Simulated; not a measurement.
AlCl3:
Space group C2/m (No. 12); a = 5.8450 Å, b = 10.1165 Å, c = 5.9879 Å, α = γ = 90.00°, β = 108.40°

```
atom  site  symmetry       x       y       z
----  ----  --------  ------  ------  ------
Al      4g         2  0.0000  0.1666  0.0000
Cl      4i         m  0.2191  0.0000  0.2333
Cl      8j         1  0.2521  0.3227  0.2313
```
(The calculation used a cell of 8 atoms; values per cell refer to that cell.)

Relaxed with LDA.

Question: Decompose the optical modes at the zone centre into irreducible representations, and say which are infrared and Raman allowed.

Answer: Point group 2/m: Γ_opt = 6Ag + 4Au + 6Bg + 5Bu. Infrared: Au, Bu. Raman: Ag, Bg.

Question: Assign frequencies (DFPT, plane-wave PAW LDA; without the LO–TO term).

Answer: Bg 114, Ag 116, Bu 134, Ag 166, Bg 168, Bu 172, Au 174, Bg 203, Ag 207, Ag 245, Bg 245, Au 246, Bu 246, Au 302, Ag 303, Bg 326, Bu 333, Au 334, Ag 398, Bg 399, Bu 453 cm⁻¹.

Subscripts of B labels follow the axes of the standard setting.

The workflow started from a Materials Project entry (that database holds measured and hypothetical structures alike); the Crystallography Open Database files this formula in space group No. 12, but the cells were not matched. Whether it is the stable phase at ambient conditions was not checked. The LDA relaxation kept the symmetry of its start; phonons on a q-mesh show no instability. A crystal of weakly bound layers computed without a dispersion correction: the cell and the soft elastic constants depend strongly on that.

Potentials: the later of the program's two PAW sets.
